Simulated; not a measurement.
TiTe2 in space group Pnnm (No. 58; Ti on 2a, Te on 4g), the unnamed program at the PBE level (PAW), all energies at zero smearing, with the estimated change up to a 700 eV cutoff added, with one set of potentials and settings (totals compare only within such a set). Cell of 6 atoms (2 Ti, 4 Te): -32922.817 eV.

```
element              reference phase  E (eV/atom)
-------  ---------------------------  -----------
Ti       P6/mmm, 3 atoms in the cell   -2499.6739
Te       P3_221, 3 atoms in the cell   -6979.9590
```

Formation energy per atom, worked out: (-32922.817 − 2×(-2499.6739) − 4×(-6979.9590))/6 = -0.605 eV/atom (-58 kJ per mol of atoms), at 0 K, without zero-point energy or fitted corrections.

The cell is a constructed one: a structure type filled with these elements; neither database checked (COD, Materials Project) lists it. COD files the formula under space group No. 164, so this cell is another polymorph or a model. Its standing as an ambient phase is unchecked. The cell was relaxed with PBE under the symmetry of its start; its stability against distortions is not shown here. No spin polarisation was allowed. The references are the lowest solids computed at this level, not always the standard phases. Spin–orbit coupling is left out wherever it is not named.

Potentials: the later of the program's two PAW sets.
